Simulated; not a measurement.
Ta$_{4}$N$_{5}$ (space group I4/m)

```yaml
crystal:
  lattice:
    - [-3.41183, 3.41183, 2.12831]
    - [3.41183, -3.41183, 2.12831]
    - [3.41183, 3.41183, -2.12831]
  atoms:
    - { symbol: Ta, position: [0.21556, 0.60483, 0.82040] }
    - { symbol: Ta, position: [0.78444, 0.39517, 0.17960] }
    - { symbol: Ta, position: [0.39517, 0.21556, 0.61073] }
    - { symbol: Ta, position: [0.60483, 0.78444, 0.38927] }
    - { symbol: N, position: [0.50000, 0.50000, 0.00000] }
    - { symbol: N, position: [0.09176, 0.30610, 0.39786] }
    - { symbol: N, position: [0.90824, 0.69390, 0.60214] }
    - { symbol: N, position: [0.69390, 0.09176, 0.78566] }
    - { symbol: N, position: [0.30610, 0.90824, 0.21434] }
```

Equation-of-state scan: isotropic scaling of the cell above, V₀ being its volume. The atoms relax within the cell's symmetry.

The numbers are results of PBEsol (plane waves to 420 eV, PAW, scalar-relativistic), not measurements. k mesh 13×13×13 (Γ-centred), Fermi-Dirac smearing 0.05 eV. Compression counts positive. Spin-orbit coupling is left out, though Ta is heavy. Ta4N5 is run without spin polarisation. Ta4N5 was relaxed with its symmetry unable to fall. This structure of Ta4N5 comes from the Materials Project and wasn't matched to a measured cell, so whether it has been observed is unchecked.

At one point of the scan the stress tensor (GPa) is:

```
   -9.7      0.0      0.0
    0.0     -9.7      0.0
    0.0      0.0    -11.4
```

Problem. Which point is it?
A. V/V₀ = 1.036
B. V/V₀ = 1.024
C. V/V₀ = 1.060
D. V/V₀ = 1.048

Solution. A, V/V₀ = 1.036

(Under strain, the slope of the energy per volume gives the stress and its curvature an elastic modulus.)
